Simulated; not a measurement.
Geometry optimisation: input, command and trajectory.

```yaml
crystal:
  lattice:
    - [3.8387647688, 0.0, 0.0]
    - [-1.9193823844, 3.324467809, 0.0]
    - [0.0, 0.0, 4.0514178607]
  atoms:
    - { symbol: Sc, position: [0.0, 0.0, 0.0], spin: -0.12 }
    - { symbol: Co, position: [0.0, 0.0, 0.5], spin: 0.85 }
    - { symbol: Co, position: [0.3333333333, 0.6666666667, 0.0], spin: 0.99 }
    - { symbol: Co, position: [0.6666666667, 0.3333333333, 0.0], spin: 0.99 }
basis:
  ecutwfc: 420
kpoints:
  mp_grid: { grid: [6, 6, 4] }
hamiltonian:
  xc: pbe
scf:
  occupations: { method: gaussian, width: 0.1 }
  lower_state_search: "off"
output:
  forces: true
  stress: true
  eigenvalues: true
  populations: true
magnetization:
  spin_polarized: true
relax:
  adjacent_minimum: "off"
  f_tol: 0.04
  max_steps: 70
  cell: { stress_tol: 0.4 }
```

```bash
dft run input.yaml --threads 1 --pin off --max-ram 2560MiB --backend cpu --events-out ev --progress --plain --runs-dir out
```

All numbers below come from DFT PBE, scalar-relativistic, plane waves, PAW.

Of 10 frames 10 are shown, positions in Å and forces in eV/Å; the SCF threshold varies from step to step. Steps run on the plane waves of an earlier cell, with a Pulay correction in the pressure. The basis is chosen afresh for the last frame, the zero of the energies, and at times for earlier ones too; energy and pressure step there, also at an unchanged geometry. Here that happened at step 7 (-42 meV/atom, 5.0 GPa); the frames before carry an error of that size.

```xyz
4
Lattice="3.8388 0.0000 0.0000 -1.9194 3.3245 0.0000 0.0000 0.0000 4.0514" Properties=species:S:1:pos:R:3:forces:R:3 pbc="T T T" step=1 free_energy_over_end_meV_per_atom=644.64 pressure_GPa=49.56
Sc    0.0000    0.0000    0.0000    0.0000    0.0000    0.0000
Co    0.0000    0.0000    2.0257    0.0000    0.0000    0.0000
Co    0.0000    2.2163    0.0000    0.0000    0.0000    0.0000
Co    1.9194    1.1082    0.0000    0.0000    0.0000    0.0000
4
Lattice="3.9938 0.0000 0.0000 -1.9969 3.4587 0.0000 0.0000 0.0000 4.2490" Properties=species:S:1:pos:R:3:forces:R:3 pbc="T T T" step=2 free_energy_over_end_meV_per_atom=263.95 pressure_GPa=24.37
Sc    0.0000    0.0000    0.0000    0.0000    0.0000    0.0000
Co    0.0000    0.0000    2.1245    0.0000    0.0000    0.0000
Co    0.0000    2.3058    0.0000    0.0000    0.0000    0.0000
Co    1.9969    1.1529    0.0000    0.0000    0.0000    0.0000
4
Lattice="4.1833 0.0000 0.0000 -2.0916 3.6228 0.0000 0.0000 0.0000 4.4104" Properties=species:S:1:pos:R:3:forces:R:3 pbc="T T T" step=3 free_energy_over_end_meV_per_atom=73.20 pressure_GPa=5.60
Sc    0.0000    0.0000    0.0000    0.0000    0.0000    0.0000
Co    0.0000    0.0000    2.2052    0.0000    0.0000    0.0000
Co    0.0000    2.4152    0.0000    0.0000    0.0000    0.0000
Co    2.0916    1.2076    0.0000    0.0000    0.0000    0.0000
4
Lattice="4.2548 0.0000 0.0000 -2.1274 3.6848 0.0000 0.0000 0.0000 4.4415" Properties=species:S:1:pos:R:3:forces:R:3 pbc="T T T" step=4 free_energy_over_end_meV_per_atom=59.81 pressure_GPa=-0.25
Sc    0.0000    0.0000    0.0000    0.0000    0.0000    0.0000
Co    0.0000    0.0000    2.2207    0.0000    0.0000    0.0000
Co    0.0000    2.4565    0.0000    0.0000    0.0000    0.0000
Co    2.1274    1.2283    0.0000    0.0000    0.0000    0.0000
4
Lattice="4.2576 0.0000 0.0000 -2.1288 3.6872 0.0000 0.0000 0.0000 4.4268" Properties=species:S:1:pos:R:3:forces:R:3 pbc="T T T" step=5 free_energy_over_end_meV_per_atom=59.47 pressure_GPa=-0.09
Sc    0.0000    0.0000    0.0000    0.0000    0.0000    0.0000
Co    0.0000    0.0000    2.2134    0.0000    0.0000    0.0000
Co    0.0000    2.4581    0.0000    0.0000    0.0000    0.0000
Co    2.1288    1.2291    0.0000    0.0000    0.0000    0.0000
4
Lattice="4.2602 0.0000 0.0000 -2.1301 3.6894 0.0000 0.0000 0.0000 4.4157" Properties=species:S:1:pos:R:3:forces:R:3 pbc="T T T" step=6 free_energy_over_end_meV_per_atom=59.39 pressure_GPa=0.01
Sc    0.0000    0.0000    0.0000    0.0000    0.0000    0.0000
Co    0.0000    0.0000    2.2078    0.0000    0.0000    0.0000
Co    0.0000    2.4596    0.0000    0.0000    0.0000    0.0000
Co    2.1301    1.2298    0.0000    0.0000    0.0000    0.0000
4
Lattice="4.2602 0.0000 0.0000 -2.1301 3.6894 0.0000 0.0000 0.0000 4.4157" Properties=species:S:1:pos:R:3:forces:R:3 pbc="T T T" step=7 free_energy_over_end_meV_per_atom=17.67 pressure_GPa=4.98
Sc    0.0000    0.0000    0.0000    0.0000    0.0000    0.0000
Co    0.0000    0.0000    2.2078    0.0000    0.0000    0.0000
Co    0.0000    2.4596    0.0000    0.0000    0.0000    0.0000
Co    2.1301    1.2298    0.0000    0.0000    0.0000    0.0000
4
Lattice="4.3089 0.0000 0.0000 -2.1544 3.7316 0.0000 0.0000 0.0000 4.4797" Properties=species:S:1:pos:R:3:forces:R:3 pbc="T T T" step=8 free_energy_over_end_meV_per_atom=3.92 pressure_GPa=2.09
Sc    0.0000    0.0000    0.0000    0.0000    0.0000    0.0000
Co    0.0000    0.0000    2.2399    0.0000    0.0000    0.0000
Co    0.0000    2.4877    0.0000    0.0000    0.0000    0.0000
Co    2.1544    1.2439    0.0000    0.0000    0.0000    0.0000
4
Lattice="4.3430 0.0000 0.0000 -2.1715 3.7612 0.0000 0.0000 0.0000 4.5373" Properties=species:S:1:pos:R:3:forces:R:3 pbc="T T T" step=9 free_energy_over_end_meV_per_atom=0.85 pressure_GPa=0.19
Sc    0.0000    0.0000    0.0000    0.0000    0.0000    0.0000
Co    0.0000    0.0000    2.2687    0.0000    0.0000    0.0000
Co    0.0000    2.5074    0.0000    0.0000    0.0000    0.0000
Co    2.1715    1.2537    0.0000    0.0000    0.0000    0.0000
4
Lattice="4.3430 0.0000 0.0000 -2.1715 3.7612 0.0000 0.0000 0.0000 4.5373" Properties=species:S:1:pos:R:3:forces:R:3 pbc="T T T" step=10 free_energy_over_end_meV_per_atom=0.00 pressure_GPa=0.14
Sc    0.0000    0.0000    0.0000    0.0000    0.0000    0.0000
Co    0.0000    0.0000    2.2687    0.0000    0.0000    0.0000
Co    0.0000    2.5074    0.0000    0.0000    0.0000    0.0000
Co    2.1715    1.2537    0.0000    0.0000    0.0000    0.0000
```

The start puts this composition into another compound's structure type, which needn't suit it. The cell swells from 12.9 to 18.5 Å³ an atom, so the end can be far from any stable crystal. At the end the space group is P6/mmm (tolerance 0.05 Å).

It took 51 s on 1 thread of Intel(R) Xeon(R) 6975P-C (Granite Rapids), on a shared host, peak memory 0.48 GiB.

The k mesh is coarse.